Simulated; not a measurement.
With plane-wave PAW r²SCAN, Mo2N in the anti-anatase structure (I4_1/amd) relaxes to a = 4.254 Å, c = 7.929 Å. N has 6 nearest neighbours from 2.09 Å (octahedral). Its formation energy from the elements is -315 meV/atom, with no fitted shifts.

Electronic character: metallic (no gap). Gap from r²SCAN with spin–orbit coupling: none (metallic).

The bulk modulus is 3130 kbar. Bader charges are Mo +0.78, N -1.57 e.

The first step of the workflow began from a Materials Project structure, measured or hypothetical; the Crystallography Open Database files this formula in space group No. 141, but the cells were not matched. Its standing as an ambient phase is unchecked. The cell was relaxed with r²SCAN under the symmetry of its start; its stability against distortions is not shown here. No spin polarisation was allowed. The references are the lowest solids computed at this level, not always the standard phases (solids in place of the gases). Scalar-relativistic: spin–orbit coupling is off unless named, which matters more the heavier the elements.

Potentials: the earlier of the program's two PAW sets. The files were generated under PBE; for other functionals the program regenerates the frozen cores, and for LDA and PBEsol the local potential too.
